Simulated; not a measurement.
SnS (rock salt)

```
SnS
1.0
    0.00000     2.87189     2.87189
    2.87189     0.00000     2.87189
    2.87189     2.87189     0.00000
Sn S
1 1
Direct
  0.50000   0.50000   0.50000
  0.00000   0.00000   0.00000
```

E(V) scan at fixed shape, V₀ the volume above. Symmetry pins the atoms to their sites.

Level of theory: PBEsol (plane waves to 420 eV, PAW, scalar-relativistic). k mesh 14×14×14 (Γ-centred), Fermi-Dirac smearing 0.05 eV. The energy includes the smearing's −TS. Stress and pressure are positive under compression. SnS was relaxed with its symmetry unable to fall. The relaxation of SnS began in P3_121 and ended in this group. This is one of several known forms of SnS; the measured ambient cells at hand have space group No. 62. ΔE is measured from the relaxed starting cell. The last digit holds for this mesh only.

| V (Å³/atom) | ΔE (meV/atom) |
|---|---|
| 19.897 | 152.4 |
| 20.528 | 100.4 |
| 21.160 | 61.1 |
| 21.792 | 32.7 |
| 22.423 | 13.8 |
| 23.055 | 3.3 |
| 23.687 | 0.0 |
| 24.318 | 3.0 |
| 24.950 | withheld |
| 25.581 | 25.1 |
| 26.213 | 42.9 |
| 26.845 | 64.4 |
| 27.476 | 89.1 |

### Question
Fit a third-order Birch-Murnaghan form (E₀, V₀, B₀, B₀′ free) to the given rows and predict ΔE at V = 24.950.

### Answer
Least squares on the 12 given rows: ΔE = E₀ + (9V₀B₀/16)·y²·[2 + (B₀′ − 4)y], y = (V₀/V)^(2/3) − 1, with V₀ = 23.684 Å³/atom, B₀ = 60.35 GPa (160.2 GPa = 1 eV/Å³; the term in eV is multiplied by 1000), B₀′ = 4.02, E₀ = -0.03 meV/atom; root-mean-square residual 0.04 meV/atom. At 24.950 the fit gives 11.7 meV/atom; the calculation gives 11.6 meV/atom, so the interpolation is off by 0.1 (+0.9 %). For the pressure the fit gives -2.8 GPa against the computed -2.8 GPa.

(Under strain, the slope of the energy per volume gives the stress and its curvature an elastic modulus.)
